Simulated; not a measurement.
Input, command and steps of a relaxation.

```yaml
crystal:
  lattice:
    - [0.0, 4.169941708, 4.169941708]
    - [4.169941708, 0.0, 4.169941708]
    - [4.169941708, 4.169941708, 0.0]
  atoms:
    - { symbol: Rb, position: [0.25, 0.25, 0.25] }
    - { symbol: Rb, position: [0.75, 0.75, 0.75] }
    - { symbol: Li, position: [0.5, 0.5, 0.5] }
    - { symbol: Ti, position: [0.0, 0.0, 0.0], spin: 0.85 }
    - { symbol: F, position: [0.2393811823, 0.2393811823, 0.7606188177] }
    - { symbol: F, position: [0.2393811823, 0.7606188177, 0.7606188177] }
    - { symbol: F, position: [0.7606188177, 0.7606188177, 0.2393811823] }
    - { symbol: F, position: [0.2393811823, 0.7606188177, 0.2393811823] }
    - { symbol: F, position: [0.7606188177, 0.2393811823, 0.7606188177] }
    - { symbol: F, position: [0.7606188177, 0.2393811823, 0.2393811823] }
basis:
  ecutwfc: 420
kpoints:
  mp_grid: { grid: [8, 8, 8] }
hamiltonian:
  xc: pbe
  hubbard: { sites: [{ species: Ti, l: d, u_eff: 4.0 }] }
scf:
  occupations: { method: gaussian, width: 0.1 }
output:
  forces: true
  stress: true
  eigenvalues: true
  populations: true
magnetization:
  spin_polarized: true
relax:
  adjacent_minimum: "off"
  f_tol: 0.01
  max_steps: 30
```

```bash
dft run input.yaml --threads 2 --pin off --max-ram 5120MiB --backend cpu --events-out ev --progress --plain --runs-dir out
```

These are results of DFT PBE+U, scalar-relativistic, plane waves, PAW, not measurements.

The volume is held at 0.97 times that of the relaxed cell.

Of 4 frames 3 are shown, positions in Å and forces in eV/Å; the SCF threshold varies from step to step.

```xyz
10
Lattice="0.0000 4.1699 4.1699 4.1699 0.0000 4.1699 4.1699 4.1699 0.0000" Properties=species:S:1:pos:R:3:forces:R:3 pbc="T T T" step=1 free_energy_over_end_meV_per_atom=1.02
Rb    2.0850    2.0850    2.0850    0.0000    0.0000    0.0000
Rb    6.2549    6.2549    6.2549    0.0000    0.0000    0.0000
Li    4.1699    4.1699    4.1699    0.0000    0.0000    0.0000
Ti    0.0000    0.0000    0.0000    0.0000    0.0000    0.0000
F     4.1699    4.1699    1.9964    0.0000    0.0000    0.2402
F     6.3435    4.1699    4.1699   -0.2402    0.0000    0.0000
F     4.1699    4.1699    6.3435    0.0000    0.0000   -0.2402
F     4.1699    1.9964    4.1699    0.0000    0.2402    0.0000
F     4.1699    6.3435    4.1699    0.0000   -0.2402    0.0000
F     1.9964    4.1699    4.1699    0.2402    0.0000    0.0000
10
Lattice="0.0000 4.1699 4.1699 4.1699 0.0000 4.1699 4.1699 4.1699 0.0000" Properties=species:S:1:pos:R:3:forces:R:3 pbc="T T T" step=2 free_energy_over_end_meV_per_atom=0.12
Rb    2.0850    2.0850    2.0850    0.0000    0.0000    0.0000
Rb    6.2549    6.2549    6.2549    0.0000    0.0000    0.0000
Li    4.1699    4.1699    4.1699    0.0000    0.0000    0.0000
Ti    0.0000    0.0000    0.0000    0.0000    0.0000    0.0000
F     4.1699    4.1699    2.0059    0.0000    0.0000    0.0806
F     6.3340    4.1699    4.1699   -0.0806    0.0000    0.0000
F     4.1699    4.1699    6.3340    0.0000    0.0000   -0.0806
F     4.1699    2.0059    4.1699    0.0000    0.0806    0.0000
F     4.1699    6.3340    4.1699    0.0000   -0.0806    0.0000
F     2.0059    4.1699    4.1699    0.0806    0.0000    0.0000
10
Lattice="0.0000 4.1699 4.1699 4.1699 0.0000 4.1699 4.1699 4.1699 0.0000" Properties=species:S:1:pos:R:3:forces:R:3 pbc="T T T" step=4 free_energy_over_end_meV_per_atom=0.00
Rb    2.0850    2.0850    2.0850    0.0000    0.0000    0.0000
Rb    6.2549    6.2549    6.2549    0.0000    0.0000    0.0000
Li    4.1699    4.1699    4.1699    0.0000    0.0000    0.0000
Ti    0.0000    0.0000    0.0000    0.0000    0.0000    0.0000
F     4.1699    4.1699    2.0107    0.0000    0.0000    0.0012
F     6.3292    4.1699    4.1699   -0.0012    0.0000    0.0000
F     4.1699    4.1699    6.3292    0.0000    0.0000   -0.0012
F     4.1699    2.0107    4.1699    0.0000    0.0012    0.0000
F     4.1699    6.3292    4.1699    0.0000   -0.0012    0.0000
F     2.0107    4.1699    4.1699    0.0012    0.0000    0.0000
```

The run took 2.6 min on 2 threads of AMD EPYC (Zen 3) (shared host), peak memory 0.78 GiB.

The state reached may not be the lowest one.